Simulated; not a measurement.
Data:

K2NaBiCl6:
```
K2NaBiCl6
1.0
    0.00000     5.22861     5.22861
    5.22861     0.00000     5.22861
    5.22861     5.22861     0.00000
K Na Bi Cl
2 1 1 6
Cartesian
  7.84291   7.84291   7.84291
  2.61430   2.61430   2.61430
  5.22861   5.22861   5.22861
  0.00000   0.00000   0.00000
  2.64347   5.22861   5.22861
  7.81374   5.22861   5.22861
  5.22861   2.64347   5.22861
  5.22861   7.81374   5.22861
  5.22861   5.22861   2.64347
  5.22861   5.22861   7.81374
```

This is the LDA-relaxed structure.

Question: All from LDA in a plane-wave PAW code, unless another level is named. Estimate the Born charges (a third of the trace).

Answer: K +1.28, Na +1.37, Bi +3.88, Cl -1.30 e.

Question: And the electronic dielectric constant ε∞ (DFPT)?

Answer: 3.10.

Space group Fm-3m. The workflow started from a Materials Project entry (that database holds measured and hypothetical structures alike); the Crystallography Open Database copy checked does not list it. Whether it is the stable phase at ambient conditions was not checked. The cell was relaxed with LDA under the symmetry of its start. At this level the phase is dynamically unstable (imaginary phonons). Spin–orbit coupling is left out wherever it is not named.

Potentials: the later of the program's two PAW sets.
